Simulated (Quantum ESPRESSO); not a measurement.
Field gradients of KHF2 from PBE PAW (JTH datasets; density from pw.x of a modified build of Quantum ESPRESSO, gradients reconstructed from it by a script), 30 Ha, k-mesh 6×6×6 through Γ:

```xyz
8
Lattice="-2.8350 2.8350 3.4050 2.8350 -2.8350 3.4050 2.8350 2.8350 -3.4050" Properties=species:S:1:pos:R:3 pbc="T T T"
K      0.0000     0.0000     1.7025
K      0.0000     0.0000     5.1075
H      0.0000     2.8350     0.0000
H      2.8350     0.0000     0.0000
F      0.8122     3.6472     0.0000
F      2.0228     0.8122     0.0000
F      2.0228    -0.8122     3.4050
F      0.8122     2.0228     3.4050
```
The cell was made here from an entry of the Crystallography Open Database (unchecked): atoms relaxed with PBE in the measured cell (PBE without dispersion, pw.x of Quantum ESPRESSO, symmetry kept).  Stability against distortions was not tested.

Vzz is the sum of three terms, each taken along its main axis: the smooth valence density, the ions (nucleus and frozen core) with the augmentation charges of all other spheres, and the all-electron minus smooth density in the atom's own sphere. The split hangs on the datasets.  Cores are frozen. Against all-electron runs on small test molecules, this scheme's |Vzz| missed by −3 to +1 % on H, −6 to +4 % (−29 % in KF) on F.

```csv
site,smooth valence density,ions and other spheres,own sphere,Vzz (a.u.)
"H (atoms 3, 4)",-2.134,2.213,?,?
"F (atoms 5, 6, 7, 8)",-0.038,0.221,?,?
```

Q: Some entries are withheld; supply them.

A: 
- H (atoms 3, 4), own sphere: -0.007
- H (atoms 3, 4), Vzz (a.u.): 0.072
- F (atoms 5, 6, 7, 8), own sphere: 0.859
- F (atoms 5, 6, 7, 8), Vzz (a.u.): 1.042
